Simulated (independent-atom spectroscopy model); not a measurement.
**X-ray reflectivity of SnO₂ / NbN / InP / Si**

Calculated: specular X-ray reflectivity by Parratt recursion with Névot-Croce roughness and Henke factors; no beam divergence or background; θ is the grazing angle of incidence, not 2θ. Photon energy 10000 eV; layers from the top.

```tsv
layer	density (g/cm³)	thickness (nm)	roughness of its top (nm)
SnO₂	6.27	26.8	0.33
NbN	8.14	51.4	0.83
InP	4.7	35.1	0.92
Si	2.33	substrate	0.35
```

(θ (°), log₁₀ R): (0.060, -0.01), (0.070, -0.01), (0.080, -0.02), (0.090, -0.02), (0.100, -0.02), (0.110, -0.02), (0.120, -0.02), (0.130, -0.03), (0.140, -0.03), (0.150, -0.03), (0.160, -0.04), (0.170, -0.04), (0.180, -0.04), (0.190, -0.05), (0.200, -0.05), (0.210, -0.06), (0.220, -0.07), (0.230, -0.08), (0.240, -0.09), (0.250, -0.11), (0.260, -0.14), (0.270, -0.20), (0.280, -0.38), (0.290, -1.09), (0.300, -0.56), (0.310, -0.43), (0.320, -0.80), (0.330, -1.41), (0.340, -1.52), (0.350, -1.63), (0.360, -1.17), (0.370, -1.13), (0.380, -1.43), (0.390, -1.16), (0.400, -1.52), (0.410, -1.93), (0.420, -1.79), (0.430, -2.08), (0.440, -2.35), (0.450, -1.76), (0.460, -1.68), (0.470, -2.15), (0.480, -1.76), (0.490, -1.69), (0.500, -2.08), (0.510, -2.29), (0.520, -2.32), (0.530, -2.24), (0.540, -2.61), (0.550, -2.75)

The reflectivity stays below one half from 0.28° on. Away from its ends the grid shows 7 minima deeper than 0.02 in log₁₀ R, and log₁₀ R is -2.8 at 0.55°. Above the critical angle this step would barely resolve the fastest fringes.
